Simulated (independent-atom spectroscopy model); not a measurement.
## X-ray reflectivity of Ir / W / CuO / Al₂O₃

Calculated: specular X-ray reflectivity by Parratt recursion with Névot-Croce roughness and Henke factors; no beam divergence or background; θ is the grazing angle of incidence, not 2θ. Photon energy 8047.8 eV; layers from the top.

```
layer  density (g/cm³)  thickness (nm)  roughness of its top (nm)
   Ir            21.84            7.98                       0.66
    W            16.84            19.3                       0.85
  CuO             5.89            15.1                       0.68
Al₂O₃             3.95       substrate                       0.69
```

(θ (°), log₁₀ R): (0.070, -0.01), (0.090, -0.01), (0.110, -0.02), (0.130, -0.02), (0.150, -0.02), (0.170, -0.03), (0.190, -0.03), (0.210, -0.03), (0.230, -0.04), (0.250, -0.04), (0.270, -0.05), (0.290, -0.05), (0.310, -0.05), (0.330, -0.06), (0.350, -0.06), (0.370, -0.07), (0.390, -0.08), (0.410, -0.09), (0.430, -0.09), (0.450, -0.11), (0.470, -0.12), (0.490, -0.14), (0.510, -0.17), (0.530, -0.22), (0.550, -0.27), (0.570, -0.32), (0.590, -0.39), (0.610, -0.51), (0.630, -0.64), (0.650, -0.70), (0.670, -0.76), (0.690, -0.93), (0.710, -1.20), (0.730, -1.44), (0.750, -1.49), (0.770, -1.49), (0.790, -1.59), (0.810, -1.79), (0.830, -2.06), (0.850, -2.14), (0.870, -1.94), (0.890, -1.79), (0.910, -1.78), (0.930, -1.91), (0.950, -2.14), (0.970, -2.27), (0.990, -2.17), (1.010, -2.06), (1.030, -2.05), (1.050, -2.12)

The reflectivity stays below one half from 0.57° on. Away from its ends the grid shows 2 minima deeper than 0.02 in log₁₀ R, and log₁₀ R is -2.1 at 1.05°.
